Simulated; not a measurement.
The relaxed structure here is a generated cell of BAs: the first start was made by placing the elements on the sites of a structure type, and the end was not matched to a known phase here, so it may be hypothetical. Known forms of BAs include space group No. 216.

One stationary structure of BAs. Space group Pmma (No. 51). Computed with PBE (plane waves to 420 eV, PAW, scalar-relativistic).

```xyz
4
Lattice="3.3454 0.0000 0.0000 0.0000 3.4338 0.0000 0.0000 0.0000 4.9529" Properties=species:S:1:pos:R:3 pbc="T T T"
B      2.5090     0.0000     2.8724
B      0.8363     0.0000     2.0805
As     2.5090     1.7169     4.0824
As     0.8363     1.7169     0.8705
```

```json
{
 "volume_per_atom": "14.22 Å³",
 "band_gap": "zero (metallic)",
 "Density of states at the Fermi level": "about 0.11 states/eV/atom (0.05 eV Fermi–Dirac broadening, 14×14×10 k-mesh)",
 "shortest_distances": "B–B 1.85 Å; As–B 2.10 Å; As–As 2.41 Å",
 "k-mesh": "14×14×10"
}
```

Band energies at high-symmetry points (eV from the Fermi level; labels of this space group; no spin-orbit coupling), from −5 eV up to 2.3 eV:

```
point                                       energies
-----  ---------------------------------------------
Γ               -3.87 -3.39 0.05 0.06 0.55 1.79 1.97
X                                        -1.75 -1.75
S                -4.39 -4.39 -2.94 -2.94 -0.71 -0.71
Y                                  -3.31 -1.46 -1.26
Z      -4.16 -4.07 -2.93 -2.41 -2.12 -1.71 1.81 2.02
U                  -1.63 -1.63 -1.33 -1.33 1.49 1.49
R                                        -3.88 -3.88
T                       -2.52 -1.41 -0.96 -0.42 0.42
```

No spin polarisation in the result.

The run could not lose the symmetry of its start; a randomly shaken copy of 8 atoms returns to this structure.
